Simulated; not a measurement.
Given:

TiSiB:
```
CELL_PARAMETERS angstrom
      1.65448    -6.63479     0.00000
      1.65448     6.63479     0.00000
      0.00000     0.00000     3.06772
ATOMIC_POSITIONS crystal
  Si 0.70145 0.29855 0.25000
  Si 0.29855 0.70145 0.75000
  B  0.46874 0.53126 0.75000
  B  0.53126 0.46874 0.25000
  Ti 0.09353 0.90647 0.75000
  Ti 0.90647 0.09353 0.25000
```

This is the PBE-relaxed structure.

All from PBE (plane waves, PAW), unless another level is named. Predict the electronic character.

metallic (no gap).

And the density of states at the Fermi level?

0.40 states/eV per atom (mean over ±0.08 eV).

What about the formation energy from the elements (no fitted shifts)?

-0.67 eV/atom.

Space group Cmcm. The start of the workflow was typed in or built on a structure type; neither database checked (COD, Materials Project) lists it. Its standing as an ambient phase is unchecked. The PBE relaxation kept the symmetry of its start; whether a distortion lowers the energy is not shown. No spin polarisation was allowed. The references are the lowest solids computed at this level, not always the standard phases.

Potentials: the later of the program's two PAW sets.
